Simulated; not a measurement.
Relaxed-ion elastic tensor of TiC in space group Pm-3m (No. 221; Ti on 3c, C on 3d) in GPa (Voigt order), the unnamed program at the PBEsol level (PAW); density 3.99 g/cm³, 12.47 Å³ per atom.

|  | 1 | 2 | 3 | 4 | 5 | 6 |
|---|---|---|---|---|---|---|
| 1 | 382 | 80.0 | 80.0 | 0.0 | 0.0 | 0.0 |
| 2 | 80.0 | 382 | 80.0 | 0.0 | 0.0 | 0.0 |
| 3 | 80.0 | 80.0 | 382 | 0.0 | 0.0 | 0.0 |
| 4 | 0.0 | 0.0 | 0.0 | 23.2 | 0.0 | 0.0 |
| 5 | 0.0 | 0.0 | 0.0 | 0.0 | 23.2 | 0.0 |
| 6 | 0.0 | 0.0 | 0.0 | 0.0 | 0.0 | 23.2 |

Is the crystal mechanically stable?

Yes: the smallest eigenvalue of C is 23.2 GPa.

Work out the Voigt, Reuss and Hill averages.

K_V = 181, K_R = 181, K_H = 181; G_V = 74.3, G_R = 35.1, G_H = 54.7 GPa.

Give Young's modulus, Poisson's ratio, Pugh's ratio and the universal anisotropy index.

E = 9KG/(3K + G) = 149 GPa; ν = 0.36; K/G = 3.30 (ductile by the Pugh limit of 1.75); A_U = 5G_V/G_R + K_V/K_R − 6 = 5.59.

Estimate the sound speeds and the Debye temperature.

v_l = √((K + 4G/3)/ρ) = 7980 m/s, v_t = √(G/ρ) = 3700 m/s, mean 4170 m/s; Θ = (h/k)(3n/4πV)^(1/3) v_m = 536 K.

Give the Zener ratio and Young's modulus along [100], [110] and [111].

A = 2C44/(C11 − C12) = 0.15; 1/E = S11 − 2(S11 − S12 − S44/2)Γ with Γ = 0, 1/4, 1/3 gives 354, 83.8, 66.8 GPa.

Solve the Christoffel equation for the three sound speeds along [100], [110], [111].

Eigenvalues of C_ijkl n_j n_l equal ρv². In km/s, slowest first: [100] 2.41, 2.41, 9.79; [110] 2.41, 6.15, 7.99; [111] 5.21, 5.21, 7.29.

The start of the workflow was typed in or built on a structure type; neither database checked (COD, Materials Project) lists it. It is not the phase usual at ambient conditions (space group No. 225). The cell was relaxed with PBEsol under the symmetry of its start; whether a distortion lowers the energy is not shown. No spin polarisation was allowed. Its formation energy is positive at this level, so the cell may be metastable or incomplete. As this level gives no gap, shear constants depend on the k-mesh and smearing (Fermi–Dirac, 0.1 eV here).

Potentials: the earlier of the program's two PAW sets. The files were generated under PBE; for other functionals the program regenerates the frozen cores, and for LDA and PBEsol the local potential too.
